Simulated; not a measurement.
Crystals of one structure type (rock salt) and one family of elements, relaxed and computed with DFT-PBEsol with PAW potentials.

```tsv
crystal	K_Hill (GPa)	G_Hill (GPa)
LaBi	52.6	27.8
LaSb	57.1	30.7
LuBi	60.9	35.6
ScBi	64.5	32.6
LuSb	67.6	40.7
LaAs	70.9	?
LuN	184	153
```

Q: Fit a straight line to ln G against ln K and predict the withheld value.

A: Least squares on the 6 shown rows: ln G = 1.37 × ln K + (-2.114), with a scatter of 5 %. For LaAs this gives 41.4. The run itself gave 41.7, within the scatter.

Standing as an ambient phase not checked: LaBi, rock salt; LaSb, rock salt; LuBi, rock salt; ScBi, rock salt; LuSb, rock salt; LaAs, rock salt; LuN, rock salt. Perhaps ordered models of mixed-site phases: LuBi, rock salt; ScBi, rock salt. All cells were relaxed under the symmetry of their starts (and spin orders); stability against distortions was not tested throughout. Rows with no word on spin ran without spin polarisation. Spin–orbit coupling is left out wherever it is not named.

Potentials: the later of the program's two PAW sets.
